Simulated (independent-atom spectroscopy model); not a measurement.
X-ray reflectivity of Au / Rh / GaN

Calculated: specular X-ray reflectivity by Parratt recursion with Névot-Croce roughness and Henke factors; no beam divergence or background; θ is the grazing angle of incidence, not 2θ. Photon energy 10000 eV; layers from the top.

```
layer  density (g/cm³)  thickness (nm)  roughness of its top (nm)
   Au            17.94             6.9                       0.39
   Rh            11.33            19.1                       0.25
  GaN             6.15       substrate                       0.15
```

| θ (°) | log₁₀ R |
| --- | --- |
| 0.08 | -0.01 |
| 0.11 | -0.02 |
| 0.14 | -0.02 |
| 0.17 | -0.03 |
| 0.2 | -0.03 |
| 0.23 | -0.04 |
| 0.26 | -0.05 |
| 0.29 | -0.06 |
| 0.32 | -0.08 |
| 0.35 | -0.11 |
| 0.38 | -0.21 |
| 0.41 | -0.32 |
| 0.44 | -0.44 |
| 0.47 | -0.73 |
| 0.5 | -0.76 |
| 0.53 | -0.95 |
| 0.56 | -1.43 |
| 0.59 | -1.54 |
| 0.62 | -1.58 |
| 0.65 | -2.10 |
| 0.68 | -2.41 |
| 0.71 | -1.97 |
| 0.74 | -2.04 |
| 0.77 | -2.41 |
| 0.8 | -2.24 |
| 0.83 | -2.01 |
| 0.86 | -2.09 |
| 0.89 | -2.44 |
| 0.92 | -2.57 |
| 0.95 | -2.38 |
| 0.98 | -2.42 |
| 1.01 | -2.82 |
| 1.04 | -3.40 |
| 1.07 | -3.03 |
| 1.1 | -2.95 |
| 1.13 | -3.36 |
| 1.16 | -3.93 |
| 1.19 | -3.18 |
| 1.22 | -2.99 |
| 1.25 | -3.19 |

The reflectivity stays below one half from 0.41° on. Away from its ends the grid shows 5 minima deeper than 0.02 in log₁₀ R, and log₁₀ R is -3.2 at 1.25°.
